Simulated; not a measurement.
### Question
ScF3 (ReO3 type, space group No. 221) is relaxed with plane-wave PAW r²SCAN. What lattice parameters of the conventional cell result?

### Answer
a = 4.030 Å.

### Question
Is it a metal or does it have a gap at this level?

### Answer
A gap of 6.98 eV, indirect.

Space group Pm-3m (ReO3 type). The workflow started from an entry of the Crystallography Open Database (COD, 300 K), which files this formula under 4 space groups. Its standing as an ambient phase is unchecked. Symmetry was held in the r²SCAN relaxation; its stability against distortions is not shown here. No spin polarisation was allowed.

Potentials: the later of the program's two PAW sets.
